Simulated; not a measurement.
# Data sheet: GeRh (DFT)

GeRh (CsCl type, Pm-3m), a = 3.047 Å, b = 3.047 Å, c = 3.047 Å, α = 90.00°, β = 90.00°, γ = 90.00°.

Space group Pm-3m (No. 221), CsCl type; conventional cell a = b = c = 3.0466 Å, α = β = γ = 90.00°.

Method: plane-wave PAW r²SCAN. Geometry: relaxed at this level of theory. Other levels are named where they apply.

### Cell and energy

| Quantity | Result |
|---|---|
| Volume per atom | 14.14 Å³ |
| Density | 10.31 g/cm³ |
| Formation energy from the elements (no fitted shifts) | -0.25 eV/atom |

### Electronic structure

| Property | Value |
|---|---|
| Electronic character | metallic (no gap) |
| Density of states at the Fermi level | 1.1 states/eV per atom (mean over ±0.08 eV) |

### Mechanics

| Quantity | Value |
|---|---|
| Bulk modulus (Birch–Murnaghan fit) | 195 GPa |
| Pressure derivative B′ | 5.3 |
| Elastic constants (relaxed ions, GPa) | C11 = 144, C12 = 222, C44 = 41.3 |
| Mechanical stability | unstable (C has a negative eigenvalue) |

The cell is a constructed one: a structure type filled with these elements; neither database checked (COD, Materials Project) lists it. COD files the formula under space group No. 62, so this cell is another polymorph or a model. Whether it is the stable phase at ambient conditions was not checked. The r²SCAN relaxation kept the symmetry of its start. The run is not spin-polarised. As this level gives no gap, shear constants depend on the k-mesh and smearing (Fermi–Dirac, 0.1 eV here). On the denser mesh and wider smearing of the elastic run this cell carries a stress of 0.6 GPa. The references are the lowest solids computed at this level, not always the standard phases. Spin–orbit coupling is left out wherever it is not named.

Potentials: the later of the program's two PAW sets.
